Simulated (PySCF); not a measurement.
A molecule has these computed properties:

```
Property                                                                                            Value
---------------------------------------------------------------------------------------------  ----------
highest occupied level (PBE0/def2-TZVP, PySCF; gas phase, geometry B3LYP-D3(BJ)/def2-SVP)       -10.31 eV
dipole moment (M06-2X/def2-TZVP, PySCF; gas phase, geometry B3LYP-D3(BJ)/def2-SVP)                 1.87 D
highest occupied level (M06-2X/def2-TZVP, PySCF; gas phase, geometry B3LYP-D3(BJ)/def2-SVP)     -12.04 eV
highest occupied level (PBE/def2-TZVP, PySCF; gas phase, geometry B3LYP-D3(BJ)/def2-SVP)         -8.65 eV
dipole moment (PBE0/def2-TZVP, PySCF; gas phase, geometry B3LYP-D3(BJ)/def2-SVP)                   1.86 D
mean static polarisability (PBE0/def2-TZVP, PySCF; gas phase, geometry B3LYP-D3(BJ)/def2-SVP)  34.8 bohr³
orbital gap (PBE/def2-TZVP, PySCF; gas phase, geometry B3LYP-D3(BJ)/def2-SVP)                     6.04 eV
mean static polarisability (PBE/def2-TZVP, PySCF; gas phase, geometry B3LYP-D3(BJ)/def2-SVP)   37.1 bohr³
orbital gap (PBE0/def2-TZVP, PySCF; gas phase, geometry B3LYP-D3(BJ)/def2-SVP)                    8.54 eV
```

**Question.** Which substance is it?
A) F3OTa (SMILES [O]=[Ta]([F])([F])[F])
B) CH6NO2Ta (SMILES [CH3][Ta](=[NH])([OH])[OH])
C) CH3FO2Si (SMILES O=C(O)[SiH2]F)
D) H3AlClF2N (SMILES N.[F][Al]([F])[Cl])

**Answer.** A, F3OTa (SMILES [O]=[Ta]([F])([F])[F]). The others differ: CH6NO2Ta (SMILES [CH3][Ta](=[NH])([OH])[OH]) has highest occupied level -6.14 eV (PBE/def2-TZVP, PySCF) and orbital gap 4.90 eV (PBE/def2-TZVP, PySCF); H3AlClF2N (SMILES N.[F][Al]([F])[Cl]) has highest occupied level -7.36 eV (PBE/def2-TZVP, PySCF) and mean static polarisability 43.4 bohr³ (PBE/def2-TZVP, PySCF); CH3FO2Si (SMILES O=C(O)[SiH2]F) has orbital gap 4.65 eV (PBE/def2-TZVP, PySCF; gas phase, geometry PBE0-D3(BJ)/def2-SVP) and highest occupied level -6.71 eV (PBE/def2-TZVP, PySCF; gas phase, geometry PBE0-D3(BJ)/def2-SVP).
